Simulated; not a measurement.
**Formation energy of NiAs-type AcSb**

The computed numbers are results of PBEsol, scalar-relativistic (no spin polarisation) in a plane-wave PAW code at 600 eV, Γ-centred 8×8×4 mesh, 0.05 eV Gaussian smearing. The datasets are the program's generated set soft_2.

The structure was built from a prototype; whether the compound forms in it isn't claimed.

Symmetry: P6_3/mmc, No. 194, hexagonal system. Conventional cell: a = 4.666 Å, b = 4.666 Å, c = 8.203 Å, α = 90.00°, β = 90.00°, γ = 120.00°. Around Ac (site symmetry -3m) lie 6 Sb at 3.39 Å. Around Sb (site symmetry -6m2) lie 6 Ac at 3.39 Å. (Neighbours are counted to 15 % beyond the shortest distance.)

The elements were computed in their standard states with the same datasets, cutoff and functional (metals past bismuth relaxed, though not below 94.5 % of their measured volumes, the rest of the way estimated from pressure and bulk modulus). Total energies depend on the potentials used, so only differences within one code and one set of settings carry meaning.

Energy of the relaxed cell (4 atoms, smearing extrapolated to zero): -44537.122 eV. Elements, in eV/atom: Ac -15858.377, Sb -6408.087.

Question: What is the formation energy?

Answer: [-44537.122 − (2 × -15858.377 + 2 × -6408.087)] / 4 = -1.05 eV/atom, or -101 kJ per mole of atoms.

The value is for 0 K, without zero-point energy. A negative value shows stability against the elements alone, not against other compounds or structures.

Formal charges Ac³⁺, Sb³⁻ balance and leave closed shells on every ion, yet the run finds no gap: the anions' valence bands overlap the cations' empty bands by 0.3 eV on the mesh. Semilocal functionals make gaps too small, by up to about 1 eV in such compounds, so the real crystal may have a narrow gap or be a semimetal.

These numbers lack spin–orbit coupling.

Wall times with 4 atoms in the input, where recorded: PBEsol fixed-volume relaxation (4 runs), 12 to 21 s each; PBEsol single point, 35 s. They ran on 4 threads of Arm Neoverse V1. Launch command: `dft run input.yaml --threads 4 --pin off --max-ram 4096MiB --backend cpu --events-out ev --progress --plain --runs-dir out`. The times give a sense of scale, and aren't a controlled comparison. The hosts were shared with other jobs. The program was a development build.
